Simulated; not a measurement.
Starting cell, hypothetical WGe (rock salt):

```yaml
crystal:
  lattice:
    - [0.00000, 5.09767, 5.09767]
    - [2.54883, 0.00000, 2.54883]
    - [2.54883, 2.54883, 0.00000]
  atoms:
    - { symbol: Ge, position: [0.00000, 0.00000, 0.00000] }
    - { symbol: Ge, position: [0.50000, 0.00000, 0.00000] }
    - { symbol: W, position: [0.25000, 0.50000, 0.50000] }
    - { symbol: W, position: [0.75000, 0.50000, 0.50000] }
```

The atoms are displaced by Q × the pattern below (from a DFPT mode at L = (0.5, 0.0, 0.0), largest move 1; Q in Å), at fixed cell. (q is in reciprocal vectors of the primitive cell; the cell shown is doubled to hold the pattern.)

```
atom       x       y       z
----  ------  ------  ------
Ge1    0.577  -0.577  -0.577
Ge2   -0.577   0.577   0.577
```

Atoms not listed stay in place.

Level of theory: PBEsol (plane waves to 420 eV, PAW, scalar-relativistic). k mesh 8×16×16 (Γ-centred), Fermi-Dirac smearing 0.05 eV. E stands for the smeared free energy. With partly filled bands, energies and forces of such displacements shift with the k mesh and the smearing. Spin-orbit coupling is left out, though W is heavy. WGe is run without spin polarisation. WGe was placed on the rocksalt prototype; in this space group it isn't among the measured cells at hand, so it is a hypothetical phase, unless it forms under other conditions. WGe was relaxed with its symmetry unable to fall. ΔE is measured from the undisplaced structure. The last digit holds for this mesh only.

```json
[
 {"Q (Å)": "-0.1000", "ΔE (meV/cell)": "159.6"},
 {"Q (Å)": "-0.0833", "ΔE (meV/cell)": "withheld"},
 {"Q (Å)": "-0.0667", "ΔE (meV/cell)": "70.7"},
 {"Q (Å)": "-0.0500", "ΔE (meV/cell)": "39.7"},
 {"Q (Å)": "-0.0333", "ΔE (meV/cell)": "17.6"},
 {"Q (Å)": "-0.0167", "ΔE (meV/cell)": "4.4"},
 {"Q (Å)": "0.0000", "ΔE (meV/cell)": "0.0"},
 {"Q (Å)": "0.0167", "ΔE (meV/cell)": "4.4"},
 {"Q (Å)": "0.0333", "ΔE (meV/cell)": "17.6"},
 {"Q (Å)": "0.0500", "ΔE (meV/cell)": "39.7"},
 {"Q (Å)": "0.0667", "ΔE (meV/cell)": "70.7"},
 {"Q (Å)": "0.0833", "ΔE (meV/cell)": "withheld"},
 {"Q (Å)": "0.1000", "ΔE (meV/cell)": "159.6"}
]
```

### Question
Fit an even polynomial form (powers 2, 4) to the given rows and predict ΔE at Q = 0.0833.

### Answer
Least squares on the 11 given rows: ΔE = (15840)·Q² + (11570)·Q⁴, in meV/cell with Q in Å; root-mean-square residual 0.02 meV/cell. At 0.0833 the fit gives 110.5 meV/cell; the calculation gives 110.6 meV/cell, so the interpolation is off by -0.1 (-0.1 %). The quadratic term alone would give 109.9 meV/cell.

(For displaced atoms, the force is minus the slope of the energy, and its curvature is a force constant, which sets phonon frequencies.)
